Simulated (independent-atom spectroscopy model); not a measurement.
Angle-resolved photoemission from 20 nm In on SiC

Model calculation of the angle-resolved photoelectron peak ratio of a uniform film on a substrate, with effective attenuation lengths from TPP-2M inelastic mean free paths (nominal band gaps) corrected for elastic scattering by the single-scattering albedo, Dirac-Hartree-Slater cross sections, magic-angle geometry in the dipole approximation. Angles are from the surface normal. Film In (7.24 g/cm³) on SiC (3.21 g/cm³), photon energy 9251.7 eV, peaks In 2p3/2 (film) and Si 1s (substrate).

Attenuation lengths: 8.62 nm for the film peak in the film, 11.3 nm for the substrate peak in the film and 11.2 nm in the substrate.

The ratio is R = R∞·[1 − exp(−d/(L_f cos θ))]/exp(−d/(L_s cos θ)), with L_f and L_s the first two lengths and R∞ = 3.678 the ratio of the bulk signals, which holds the third.

```
emission angle (°)  film/substrate ratio
                 0                  19.6
                10                  20.2
                20                  22.3
                30                  26.6
                40                  35.5
                45                  43.6
                50                  56.6
                55                  79.8
```
